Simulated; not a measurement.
ScPtN$_{2}$:
```cif
data_N2PtSc
_chemical_formula_sum 'Sc1 Pt1 N2'
_space_group_name_H-M_alt 'P 1'
_space_group_IT_number 1
_cell_length_a 6.26331
_cell_length_b 6.26331
_cell_length_c 6.26331
_cell_angle_alpha 29.510
_cell_angle_beta 29.510
_cell_angle_gamma 29.510
loop_
_space_group_symop_operation_xyz
  'x, y, z'
loop_
_atom_site_label
_atom_site_type_symbol
_atom_site_fract_x
_atom_site_fract_y
_atom_site_fract_z
_atom_site_occupancy
Sc1 Sc 0.50000 0.50000 0.50000 1
Pt1 Pt 0.00000 0.00000 0.00000 1
N1 N 0.89576 0.89576 0.89576 1
N2 N 0.10424 0.10424 0.10424 1
```

Relaxed with PBEsol.

Problem. Which orbitals make up the states near the Fermi level in DFT-PBEsol with PAW potentials?

Solution. Within 0.5 eV of the Fermi level: N 2p 47 %, Pt 5d 36 %, Sc 3d 10 %. Projections are on Löwdin-orthogonalised atomic valence shells; empty p or d shells of many metals are not among them.

Problem. Tabulate the density of states.

Solution. States/eV per cell of 4 atoms, in 0.25 eV bins, energy from the Fermi level.

```
E (eV)  total  N 2p  Pt 5d  Sc 3d
------  -----  ----  -----  -----
-7.85    0.00  0.00   0.00   0.00
-7.60    0.00  0.00   0.00   0.00
-7.35    0.00  0.00   0.00   0.00
-7.10    0.03  0.02   0.01   0.00
-6.85    0.22  0.11   0.06   0.02
-6.60    0.43  0.22   0.12   0.03
-6.35    1.32  0.65   0.40   0.11
-6.10    1.98  0.97   0.62   0.16
-5.85    4.12  1.93   1.48   0.32
-5.60    2.96  1.13   1.40   0.21
-5.35    2.72  0.93   1.39   0.14
-5.10    1.98  0.63   0.97   0.11
-4.85    1.98  0.64   0.95   0.12
-4.60    3.77  1.28   1.80   0.28
-4.35    5.61  1.77   2.95   0.35
-4.10    4.36  1.38   2.26   0.25
-3.85    2.37  0.87   1.19   0.15
-3.60    4.22  1.89   1.85   0.24
-3.35    1.38  0.40   0.85   0.08
-3.10    1.77  0.45   1.17   0.09
-2.85    1.88  0.72   0.93   0.14
-2.60    4.10  2.24   1.17   0.50
-2.35    4.96  2.79   1.35   0.67
-2.10    4.17  2.24   1.36   0.44
-1.85    3.97  1.84   1.69   0.31
-1.60    2.86  1.23   1.30   0.20
-1.35    2.44  0.94   1.23   0.12
-1.10    1.53  0.70   0.57   0.10
-0.85    1.15  0.41   0.48   0.10
-0.60    1.55  0.55   0.67   0.15
-0.35    2.54  1.02   1.00   0.31
-0.10    4.07  1.84   1.48   0.47
0.15     4.78  2.46   1.59   0.42
0.40     2.95  1.42   1.00   0.24
0.65     2.91  1.02   1.13   0.18
0.90     0.69  0.30   0.24   0.04
1.15     0.19  0.13   0.05   0.01
1.40     0.03  0.02   0.01   0.00
1.65     0.00  0.00   0.00   0.00
1.90     0.00  0.00   0.00   0.00
2.15     0.02  0.00   0.00   0.01
2.40     0.18  0.02   0.01   0.09
2.65     0.38  0.04   0.02   0.21
2.90     0.67  0.08   0.03   0.41
3.15     1.34  0.16   0.04   0.91
3.40     2.25  0.24   0.05   1.65
3.65     2.74  0.25   0.05   2.12
3.90     2.08  0.16   0.03   1.66
4.15     2.43  0.27   0.04   1.71
4.40     2.95  0.33   0.05   2.00
4.65     2.67  0.28   0.04   1.90
```

Space group R-3m. The start of the workflow was typed in or built on a structure type; neither database checked (COD, Materials Project) lists it. Its standing as an ambient phase is unchecked. The cell was relaxed with PBEsol under the symmetry of its start; its stability against distortions is not shown here. No spin polarisation was allowed. With an odd number of electrons in the cell and no spin polarisation, the count alone makes it a metal. Spin–orbit coupling is left out wherever it is not named.

Potentials: the earlier of the program's two PAW sets. The files were generated under PBE; for other functionals the program regenerates the frozen cores, and for LDA and PBEsol the local potential too.
